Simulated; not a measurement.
Candidates compared on computed values. When a metal or semiconductor film converts to its oxide, the product takes more or less room than the layer it consumed. Under 1 the scale is porous; far over 2 it tends to buckle or spall.

The yardstick is SiO2 (P3₂21, hP9). A film 2 nm thick converts fully, free to grow only along its normal. SiO2 (P3₂21, hP9) and SiO2 (P3₁21, hP9) are the two mirror-image forms of α-quartz, so their volumes and energies are equal by symmetry.

Computed with a plane-wave PAW program. volume per atom: r²SCAN, relaxed cell; the element's atomic volume: r²SCAN, the element in its room-temperature structure; ΔH_f: r²SCAN, 0 K, against the elements in the same set-up, no fitted corrections.

Runs started from generated or typed cells of the structure named: sapphire. No claim is made that these are known or stable phases: TiO2 (C2/m, mS24); HfO2 (rutile); Nb2O5 (C2/m, mS14). Over 15 meV/atom above the lowest phase of their formula at hand: HfO2 (rutile) (41 meV/atom, r²SCAN), ZrO2 (17 meV/atom, r²SCAN). Spin–orbit coupling is left out unless named. ΔH_f counts from the lowest computed solid of each element, oxygen or nitrogen as a molecular crystal: Al (Fm-3m), Hf (P6_3/mmc), Nb (Im-3m), O (C2/m, antiferromagnetic), Si (Fd-3m), Ti (P6/mmm, the ω phase, which r²SCAN puts below the usual hcp), Zr (P6_3/mmc).

| crystal | V (Å³/atom) | atoms per host atom | V of the element (Å³/atom) | ΔH_f (eV/atom) |
|---|---|---|---|---|
| TiO2 (C2/m, mS24) | 11.89 | 3.000 | 17.31 | −3.297 |
| HfO2 (rutile) | 12.56 | 3.000 | 22.35 | −3.734 |
| SiO2 (P3₂21, hP9), reference | 12.62 | 3.000 | 20.17 | −2.994 |
| Nb2O5 (C2/m, mS14) | 14.03 | 3.500 | 18.00 | −2.852 |
| SiO2 (P3₁21, hP9) | 12.62 | 3.000 | 20.17 | −2.994 |
| ZrO2 (Pca2₁) | 11.39 | 3.000 | 23.51 | −3.703 |
| sapphire (α-Al2O3) | 8.50 | 2.500 | 15.90 | −3.285 |

The figures follow from the printed values by these rules: volume per host atom = V × atoms per host atom; ratio = product volume per host atom/element's volume; thickness = start × ratio.

### Question
Work out product volume per host atom, Pilling–Bedworth ratio and final thickness for SiO2 (P3₁21, hP9).

### Answer

product volume per host atom: 12.62 × 3.000 = 37.860 Å³; Pilling–Bedworth ratio: 37.860/20.17 = 1.877; final thickness: 2 × 1.877 = 3.8 nm.

### Question
Which order results for Pilling–Bedworth ratio (lowest first)?

### Answer
The same steps for every row:

| crystal | product volume per host atom (Å³) | Pilling–Bedworth ratio | final thickness (nm) |
|---|---|---|---|
| TiO2 (C2/m, mS24) | 35.670 | 2.061 | 4.1 |
| HfO2 (rutile) | 37.680 | 1.686 | 3.4 |
| SiO2 (P3₂21, hP9), reference | 37.860 | 1.877 | 3.8 |
| Nb2O5 (C2/m, mS14) | 49.105 | 2.728 | 5.5 |
| SiO2 (P3₁21, hP9) | 37.860 | 1.877 | 3.8 |
| ZrO2 (Pca2₁) | 34.170 | 1.453 | 2.9 |
| sapphire (α-Al2O3) | 21.250 | 1.336 | 2.7 |

By Pilling–Bedworth ratio (lowest first): sapphire (1.336 ± 0.044), ZrO2 (1.453 ± 0.048), HfO2 (rutile) (1.686 ± 0.056), SiO2 (P3₂21, hP9) (1.877 ± 0.062) ≈ SiO2 (P3₁21, hP9) (1.877 ± 0.062), TiO2 (C2/m, mS24) (2.061 ± 0.068), Nb2O5 (C2/m, mS14) (2.728 ± 0.090). The ± follows from allowances picked for this note (volume per atom 1 %, element's atomic volume 1 %, 3 % for the model), carried to first order and added in quadrature; ≈ joins neighbours closer than their two ± added in quadrature.

### Question
How does Pilling–Bedworth ratio vary with the element's atomic volume across these crystals?

### Answer
The usual expectation is that Pilling–Bedworth ratio falls with the element's atomic volume (large electropositive atoms shrink sharply as ions, which leaves room for the anions). These rows show no such trend (rank correlation −0.20 over 7 rows); without sapphire it is −0.94.

Under 1: none. From 1 to 2: HfO2 (rutile), SiO2 (P3₂21, hP9), SiO2 (P3₁21, hP9), ZrO2, sapphire. Over 2: TiO2 (C2/m, mS24), Nb2O5 (C2/m, mS14).

Grown layers are often amorphous and less dense than these crystals (thermal SiO2 exceeds the quartz figure). Phases over 50 meV/atom above the lowest one at hand were not drawn (by r²SCAN where it compared them, else by the largest value; a layered or molecular lowest phase counts only with a dispersion term); other phases could lie lower still. Rows were sampled with a lean to familiar crystals, related or not, whatever their agreement with measurement; tables with many equal figures were not kept. Limits of the draw: ΔH_f under −0.1 eV/atom, no layered crystals; for ΔH_f, runs without a dispersion term and no Mn. As a rule kept out of such tables: 4f compounds, open-shell compounds run without a Hubbard term, cells found unstable in the tests at hand, cells close to a higher symmetry, and runs set to a pressure or over 12 % in volume from the crystal's fullest run.
